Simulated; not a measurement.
An input for a plane-wave PAW code:

```yaml
crystal:
  lattice:
    - [4.6048354948, 0.0, 0.0]
    - [0.0, 4.6048354948, 0.0]
    - [0.0, 0.0, 4.6048354948]
  atoms:
    - { symbol: Pa, position: [0.0, 0.5, 0.5], spin: 0.05 }
    - { symbol: Pa, position: [0.5, 0.5, 0.0], spin: 0.05 }
    - { symbol: Pa, position: [0.5, 0.0, 0.5], spin: 0.05 }
    - { symbol: Hg, position: [0.0, 0.0, 0.0] }
basis:
  ecutwfc: 420
  ecutrho_ratio: 4
kpoints:
  mp_grid: { grid: [8, 8, 8] }
hamiltonian:
  xc: pbesol
scf:
  occupations: { method: gaussian, width: 0.05 }
output:
  forces: true
  stress: true
  eigenvalues: true
  populations: true
magnetization:
  spin_polarized: true
```

The structure was built from a prototype; whether the compound forms in it isn't claimed.

**Question.** Predict the main results.

**Answer.** Pressure -3.9 GPa, gap on the mesh zero (metallic), no spin moment left (PBEsol, scalar-relativistic).

The output:

```
band count auto-derived: 56 (N_el = 59.0; filled up to band 30; 36 by the electrons, moments and atoms)
Pseudopotentials: kind: paw
Pseudopotential: Pa, paw, valence charge 13, recommended cutoff 420 eV (normal), Pa.paw
Pseudopotential: Hg, paw, valence charge 20, recommended cutoff 420 eV (normal), Hg.paw
Crystal: 4 atoms, lattice volume = 97.643 Å³
Basis set: ecut = 420 eV, 1935 PW (Γ), exchange–correlation on 64×64×64 points (8 copies of the dense FFT grid, shifted against one another)
Bands: 56, of which v1, the nominal top of the filled ones, is band 30 counted from 1 (29 counted from 0)
Symmetry: 48 space group operations
Space group: Pm-3m (ITA 221), of the structure as read, at distance tolerance 4.6e-5 Å
Magnetic group: BNS 221.92 (UNI 1594), of the structure as read, at distance tolerance 4.6e-5 Å
k-points: 35 of 512
Initial density: superposition of atomic densities (chi_scale 0.1, normalization cell, long waves kept (reshape's long-wave potential 0.00 eV rms))
Starting moments: Σ|m| = 0.15 μB on 3 of 4 sites
Initial wavefunctions: pseudopotential atomic-orbital guess
Functional: x = pbesol(κ = 0.804, μ = 0.12346), c = pbesol(β = 0.046)
```

SCF trace (energy estimate counted from the last row):
```tsv
iteration	ΔE (eV)	density residual (eV)
1	-6.404	3.10e1
2	-2.330	8.45e0
3	-0.374	1.35e0
4	4.5e-04	5.27e-2
5	1.0e-03	3.96e-3
6	-7.2e-05	6.35e-4
7	-1.3e-05	5.26e-5
8	1.0e-06	1.77e-6
9	0.000	3.04e-7
10	0.000	5.96e-9
11	0.000	2.58e-10
```

```
SCF 1 converged in 11 iterations: F = -54068.267488 eV  dr2 = 2.58e-10
SCF converged after 11 iterations
Magnetization:  0.0000 μB (29.5000 up, 29.5000 down)
Absolute magnetization: 0.0000 μB (∫|ρ↑−ρ↓|, with the PAW one-centre terms)
Per-site moments (μB) at R_I (Å): [(-0.00001, 1.34315), (-0.00001, 1.34315), (-0.00001, 1.34315), (0.00000, 1.34315)]
Free energy (F): -54068.267488 eV
E sigma→0 (E₀):  -54068.262106 eV
Entropy (-TS):   -0.010765 eV (-2.691 meV/atom)
Fermi energy:    19.042311 eV
--- Forces (eV/Å), atoms counted from 1 ---
  atom   1  Pa     0.00000000     0.00000000     0.00000000
  atom   2  Pa     0.00000000     0.00000000     0.00000000
  atom   3  Pa     0.00000000     0.00000000     0.00000000
  atom   4  Hg     0.00000000     0.00000000     0.00000000
--- Stress (GPa, compression-positive) ---
       -3.895132       0.000000       0.000000
        0.000000      -3.895132       0.000000
        0.000000       0.000000      -3.895132
  P = ⅓ Tr σ = -3.8951 GPa (-38.951 kbar)
--- Löwdin populations: 4 sites ---
  site symbol       q [e]    m [muB]
     0     Pa     13.3896     0.0000
     1     Pa     13.3896     0.0000
     2     Pa     13.3896     0.0000
     3     Hg     18.6260     0.0000
```

It took of the order of 40 core-seconds on a shared host.

No spin–orbit coupling, a notable omission for heavy elements. The starting moments died out; a magnetic state reached from other starts isn't excluded.
